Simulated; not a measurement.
CaF$_{2}$ in space group Pnma (No. 62; Ca on 4c, F on 4c, F on 4c) under volume change, the unnamed program at the PBEsol level (PAW), shape and atoms relaxed at each volume.

```
V (Å³/atom)  E − E(relaxed) (meV/atom)  P (GPa)  gap on the k-mesh (eV)
-----------  -------------------------  -------  ----------------------
11.093                            29.7     9.66                    8.12
11.459                            12.3     5.79                    8.07
11.824                             2.9     2.59                    7.93
12.190                             0.0     0.00                    7.71
12.556                             2.4    -2.03                    7.49
12.921                             8.9    -3.56                    7.29
13.287                            18.3    -4.66                    7.09
```

Problem. What does a third-order Birch–Murnaghan fit give for V₀, B₀ and B′?

Solution. V₀ = 12.19 Å³/atom, B₀ = 74.3 GPa, B′ = 6.9.

Problem. How does the gap respond to pressure near equilibrium?

Solution. It widens under compression, from 7.49 eV at -2.03 GPa to 7.93 eV at 2.59 GPa (for the gap sampled on this mesh). The rise levels off at higher pressure: 8.07 eV at 5.79 GPa and 8.12 eV at 9.66 GPa.

The workflow started from a Materials Project entry (that database holds measured and hypothetical structures alike); the Crystallography Open Database copy checked does not list it. It is not the phase usual at ambient conditions (space group No. 225). Symmetry was held in the PBEsol relaxation; whether a distortion lowers the energy is not shown.

Potentials: the earlier of the program's two PAW sets. The files were generated under PBE; for other functionals the program regenerates the frozen cores, and for LDA and PBEsol the local potential too.
